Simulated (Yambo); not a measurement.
Here is the system:

```
LiPO2H2
1.0
    4.74692    -2.75588     0.00000
    4.74692     2.75588     0.00000
   -2.11829     0.00000     6.23973
H Li O P
4 2 4 2
Direct
  0.64309   0.04669   0.41565
  0.35691   0.95331   0.58435
  0.95331   0.35691   0.58435
  0.04669   0.64309   0.41565
  0.25030   0.74970   0.00000
  0.74970   0.25030   0.00000
  0.91684   0.91684   0.14430
  0.08316   0.08316   0.85570
  0.64362   0.64362   0.15709
  0.35638   0.35638   0.84291
  0.81046   0.81046   0.27439
  0.18954   0.18954   0.72561
```

Workflow: PBEsol (Quantum ESPRESSO, PseudoDojo norm-conserving, 84 Ry, scalar-relativistic), then G0W0 in Yambo (2×2×2 Γ-centred k mesh, bands 3 to 229 and a 7 Ry block in the screening, 229 bands in G with the Bruneval-Gonze terminator, plasmon pole fitted at 27.2 eV).

Task: Give the PBEsol and G0W0 gaps between the band edges found on this mesh, and say where the edges lie.

Result: Edges: Γ → (0, 0, -0.5). PBEsol: 5.24 eV; G0W0: 8.44 eV. Nearest settings tried, and what they do to the gap: 177 bands in W, 177 bands in G: +4 meV; 6 Ry block (271 vectors against 363): -63 meV. Not varied: mesh. So the settings aren't converged at that level. The k mesh is coarse. 

Geometry of the Materials Project entry, not relaxed at this level.

The distance between layers or molecules is the database entry's, not relaxed here. Functionals without dispersion can leave it too large, which widens gaps and weakens the response across layers: the numbers belong to this cell.
